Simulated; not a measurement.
Input:

CdGa2Te4:
```cif
data_CdGa2Te4
_chemical_formula_sum 'Cd1 Ga2 Te4'
_space_group_name_H-M_alt 'P 1'
_space_group_IT_number 1
_cell_length_a 7.46213
_cell_length_b 7.46213
_cell_length_c 7.46213
_cell_angle_alpha 130.342
_cell_angle_beta 130.342
_cell_angle_gamma 72.861
loop_
_space_group_symop_operation_xyz
  'x, y, z'
loop_
_atom_site_label
_atom_site_type_symbol
_atom_site_fract_x
_atom_site_fract_y
_atom_site_fract_z
_atom_site_occupancy
Cd1 Cd 0.00000 0.00000 0.00000 1
Ga1 Ga 0.25000 0.75000 0.50000 1
Ga2 Ga 0.50000 0.50000 0.00000 1
Te1 Te 0.11493 0.58737 0.97827 1
Te2 Te 0.41263 0.39089 0.52756 1
Te3 Te 0.60911 0.13667 0.02173 1
Te4 Te 0.86333 0.88507 0.47244 1
```

This is the PBE-relaxed structure.

Question: All from PBE in a plane-wave PAW code, unless another level is named. Give the formation energy from the elements (no fitted shifts).

Answer: -0.38 eV/atom.

Question: Give the band gap.

Answer: 1.05 eV (direct).

Question: What about the valence-band maximum?

Answer: at Γ.

Space group I-4. The first step of the workflow began from a Materials Project structure, measured or hypothetical; the Crystallography Open Database files this formula in space group No. 82, but the cells were not matched. Its standing as an ambient phase is unchecked. The cell was relaxed with PBE under the symmetry of its start; whether a distortion lowers the energy is not shown. The references are the lowest solids computed at this level, not always the standard phases. Spin–orbit coupling is left out wherever it is not named.

Potentials: the later of the program's two PAW sets.
